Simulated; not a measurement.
An input:

Input:
```yaml
crystal:
  lattice:
    - [4.4847943941, 0.0, 0.0]
    - [-2.242397197, 3.883945876, 0.0]
    - [0.0, 0.0, 7.3420575885]
  atoms:
    - { symbol: I, position: [0.3333333333, 0.6666666667, 0.0022424064] }
    - { symbol: I, position: [0.6666666667, 0.3333333333, 0.5022424064] }
    - { symbol: Ag, position: [0.3333333333, 0.6666666667, 0.6277575936] }
    - { symbol: Ag, position: [0.6666666667, 0.3333333333, 0.1277575936] }
kpoints:
  mp_grid: { grid: [7, 7, 4] }
  band_path:
    path:
      - [[0.0, 0.0, 0.0], [0.5, 0.0, 0.0], [0.3333333333, 0.3333333333, 0.0], [0.0, 0.0, 0.0], [0.0, 0.0, 0.5], [0.5, 0.0, 0.5], [0.3333333333, 0.3333333333, 0.5], [0.0, 0.0, 0.5]]  # Γ-M-K-Γ-A-L-H-A
      - [[0.5, 0.0, 0.5], [0.5, 0.0, 0.0]]  # L-M
      - [[0.3333333333, 0.3333333333, 0.5], [0.3333333333, 0.3333333333, 0.0]]  # H-K
      - [VBM, CBM]
    npoints: 12
basis: { xc_grid: 2 }
hamiltonian:
  xc: lda
  pseudopotentials: { kind: paw }
scf:
  n_extra_bands: 8
  convergence: { dr2_threshold: 0.0000000001 }
  occupations: { method: fixed }
checkpoint: { write: static.run }
output:
  forces: true
  stress: true
  eigenvalues: true
  cutoff_correction: 700 eV
  dos:
    e_range: [-15.0, 12.0]
    de: 0.05
    nscf_kmesh: { grid: [11, 11, 6] }
    projected: { site_lists: { cell: [Ag, I] } }
```

Q: How many symmetry operations and irreducible k-points will the run report?

A: 12 operations, 24 of 196 k-points.

Q: With a cutoff of 420 eV, how many plane waves at Γ?

A: 2539.

It took around 70 core-seconds (rough) on shared server cores.

Space group P6_3mc (wurtzite). Symmetry was held in the LDA relaxation; phonons on a q-mesh show no instability. No spin polarisation was allowed. Spin–orbit coupling is left out wherever it is not named.

Potentials: the later of the program's two PAW sets.

The program is a plane-wave DFT code.
